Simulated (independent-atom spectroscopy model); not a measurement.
Calculated for a thin film: kinematic factor at the mean atomic weight, Rutherford cross section in the laboratory frame with L'Ecuyer screening, area = atoms × cross section. Energy loss, isotope splitting and nuclear resonances are left out, resolution is ideal, and atoms about as light as the ion give no peak. Conditions: 2 MeV ⁴He ions, scattering angle 160°.

Task: Which composition gives this spectrum?

```tsv
energy (keV)	relative intensity
155	1.1
742	49.0
1208	47.1
1507	100.0
```

In this model the signal per atom, relative to the largest, is 0.00677 for the peak at 155, 0.0918 for the peak at 742, 0.353 for the peak at 1208, 1.00 for the peak at 1507.

A. Li₂Mn₅P₄O₁₆
B. LiMnP₃O₉
C. Li₃Mn₃P₄O₁₆
D. Li₅Mn₃P₄O₁₆

Result: D. Assignments: 155 Li, 742 O, 1208 P, 1507 Mn. Intensity over signal per atom gives Li 1.1/0.00677 ≈ 170, O 49.0/0.0918 ≈ 530, P 47.1/0.353 ≈ 130, Mn 100.0/1.00 ≈ 100, in the ratio 5 : 16 : 4 : 3.
